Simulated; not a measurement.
A geometry of ZnAu away from equilibrium: step 11 of the relaxation of a generated cell, ZnAu built in the AFLOW prototype AB_tP8_136_g_f (as in BeO). Computed with PBE (plane waves to 420 eV, PAW, scalar-relativistic). Γ-centred k-mesh 6×6×9 on the run's cell (coarser than for final values), Fermi–Dirac smearing 0.05 eV.

```xyz
8
Lattice="6.9789 0.0000 0.0000 0.0000 6.9789 0.0000 0.0000 0.0000 3.9773" Properties=species:S:1:pos:R:3:forces:R:3 pbc="T T T" free_energy=-65871.803 pressure_GPa=4.0
Zn     2.5619     4.4170     0.0000    0.0207   -0.0207    0.0000
Zn     6.0513     6.0513     1.9886    0.0207    0.0207    0.0000
Zn     0.9276     0.9276     1.9886   -0.0207   -0.0207    0.0000
Zn     4.4170     2.5619     0.0000   -0.0207    0.0207    0.0000
Au     1.9627     1.9627     0.0000    0.0170    0.0170    0.0000
Au     5.4521     1.5268     1.9886    0.0170   -0.0170    0.0000
Au     1.5268     5.4521     1.9886   -0.0170    0.0170    0.0000
Au     5.0162     5.0162     0.0000   -0.0170   -0.0170    0.0000
```

Positions in Å, forces in eV/Å, free energy of the cell in eV (comparable only within this code, potentials and settings). Largest force: 0.03 eV/Å, on Zn1, Zn2, Zn3, Zn4 (atoms numbered as listed); the geometry lies 0.20 eV/atom above the end of its relaxation.

No spin polarisation in the result.

The run could not lose the symmetry of its start, so the end can be a saddle point.

The end of the path is a generated cell of ZnAu: the first start was made by placing the elements on the sites of a structure type, and the end was not matched to a known phase here, so it may be hypothetical. Known forms of ZnAu include space group No. 221.
